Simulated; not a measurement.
## MoSi2-type RaHg2

The computed numbers are results of PBE, scalar-relativistic (no spin polarisation) in a plane-wave PAW code at 600 eV, 12×12×12 k-mesh, Gaussian smearing of 0.05 eV; PAW files: the program's generated set soft_2.

```cif
data_structure
_symmetry_space_group_name_H-M 'P 1'
_symmetry_Int_Tables_number 1
_cell_length_a 6.3450
_cell_length_b 6.3450
_cell_length_c 6.3450
_cell_angle_alpha 139.674
_cell_angle_beta 139.674
_cell_angle_gamma 58.349
_cell_volume 106.00
loop_
_atom_site_label
_atom_site_type_symbol
_atom_site_fract_x
_atom_site_fract_y
_atom_site_fract_z
_atom_site_occupancy
Ra1 Ra 0.00000 0.00000 0.00000 1
Hg1 Hg 0.32450 0.32450 0.00000 1
Hg2 Hg 0.67550 0.67550 0.00000 1
```

The start was a prototype's sites filled with these elements, not a measured cell.

The geometry was relaxed with PBE and stays fixed; the gap of the first row includes a band path, the others are on their meshes. A negative pressure means that the level wants a smaller cell.

| level | k-mesh | gap (eV) | P (GPa) | rough cost (core-min) |
| --- | --- | --- | --- | --- |
| PBE | 12×12×12 | metal | 0.0 | – |

One more run on this cell gave a gap of zero (metallic), a pressure of -2.3 GPa. Which level was it?
A. PBEsol (12×12×12)
B. LDA (12×12×12)
C. r²SCAN (12×12×12)

A.

One more run on this cell gave a gap of zero (metallic), a pressure of -0.9 GPa. Which level was it?
A. PBEsol (12×12×12)
B. r²SCAN (12×12×12)
C. LDA (12×12×12)

B.

The levels offered and not asked for:
```tsv
level	k-mesh	gap (eV)	P (GPa)	rough cost (core-min)
LDA	12×12×12	metal	-3.6	1.2
```

**Why the levels differ.**

To first order a pressure P at this geometry moves the equilibrium volume by ΔV/V ≈ P/B0, with B0 = 20 GPa from PBE's equation of state: r²SCAN −0.87/20.5 = −4.2 %, about 33.8 Å³/atom; PBEsol −2.30/20.5 = −11.2 %, about 31.4 Å³/atom (from 35.33). These are estimates, not relaxations, and those over 6 % overshoot where the cell shrinks, since it stiffens.

The pressures rise from LDA over PBEsol to PBE. The gradient terms favour an uneven density and so weaken the binding; PBEsol's are smaller than PBE's, and LDA has none.

No row holds spin–orbit coupling, which matters for elements this heavy.

Pressures are a third of the stress tensor's trace; costs are rough, on shared cores.
